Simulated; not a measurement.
The cell whose phonons are given is a generated cell of TiC: the first start was made by placing the elements on the sites of a structure type, and the end was not matched to a known phase here, so it may be hypothetical. Known forms of TiC include space group No. 225.

Phonons of a relaxed structure of TiC by density-functional perturbation theory (low response-accuracy setting, no LO–TO term) at Γ and zone-boundary points with q components 0 or ½ of the primitive reciprocal vectors. Calculation: r2SCAN (plane waves to 500 eV, PAW, scalar-relativistic). Γ-centred k-mesh 10×16×18, Fermi–Dirac smearing 0.05 eV. The values are rounded to 5 cm⁻¹; in metals and narrow-gap cells they move by 10 % and more with mesh and smearing.

```
CELL_PARAMETERS angstrom
      5.39605     0.00000     0.00000
      0.00000     2.88738     0.00000
      0.00000     0.00000     2.77542
ATOMIC_POSITIONS crystal
  C  0.00000 0.50000 0.50000
  C  0.50000 0.50000 0.50000
  Ti 0.75000 0.00000 0.76113
  Ti 0.25000 0.00000 0.23887
```

Space group Pmma (No. 51).

```tsv
q	wavenumbers (cm⁻¹; i marks imaginary)
Γ	115i, 0 (×3), 165, 240, 370, 420, 455, 475, 525, 755
X (½, 0, 0)	95 (×2), 135 (×2), 280 (×2), 310 (×2), 510 (×2), 675 (×2)
Y (0, ½, 0)	200i, 155i, 125, 180, 205, 315, 325, 415, 585, 635, 655, 745
S (½, ½, 0)	165i (×2), 175 (×2), 265 (×2), 370 (×2), 620 (×2), 690 (×2)
```

It is dynamically unstable: imaginary modes at Γ (115i cm⁻¹), Y (0, ½, 0) (200i cm⁻¹), S (½, ½, 0) (165i cm⁻¹).

Following the mode at Y (0, ½, 0): The pattern moves C by 1.00, Ti by 0.00 (largest amplitude of each element, relative to the largest of all) and lowers the symmetry to Pbcm (No. 57) in a cell of 8 atoms. On relaxation it does not go back: it reaches P6₃/mmc (No. 194), NiAs type, 0.41 eV/atom below the parent; volume -0.7 %.

Space group P6₃/mmc (No. 194); a = b = 3.0409 Å, c = 5.3594 Å, α = β = 90.00°, γ = 120.00°

```
atom  site  symmetry       x       y       z
----  ----  --------  ------  ------  ------
C       2d      -6m2  0.6667  0.3333  0.2500
Ti      2a      -3m.  0.0000  0.0000  0.0000
```

Following the mode at S (½, ½, 0) (one member of a degenerate set): The pattern moves C by 1.00, Ti by 0.00 (largest amplitude of each element, relative to the largest of all) and lowers the symmetry to C2/m (No. 12) in a cell of 8 atoms. On relaxation it does not go back: it reaches C2/m (No. 12), 0.16 eV/atom below the parent; volume +3.4 %.

```cif
data_C8Ti8
_chemical_formula_sum 'C8 Ti8'
_space_group_name_H-M_alt 'C2/m'
_space_group_IT_number 12
_space_group_name_Hall '-C 2y'
_cell_length_a 10.28270
_cell_length_b 5.62697
_cell_length_c 3.08988
_cell_angle_alpha 90.000
_cell_angle_beta 90.421
_cell_angle_gamma 90.000
loop_
_atom_site_label
_atom_site_type_symbol
_atom_site_symmetry_multiplicity
_atom_site_Wyckoff_symbol
_atom_site_fract_x
_atom_site_fract_y
_atom_site_fract_z
_atom_site_occupancy
C1 C 2 d 0.00000 0.50000 0.50000 1
C2 C 2 c 0.50000 0.50000 0.50000 1
C3 C 4 i 0.28703 0.00000 0.24010 1
Ti1 Ti 8 j 0.12856 0.25297 0.26344 1
```
(The calculation used a cell of 8 atoms; values per cell refer to that cell.)

No spin polarisation in the result.
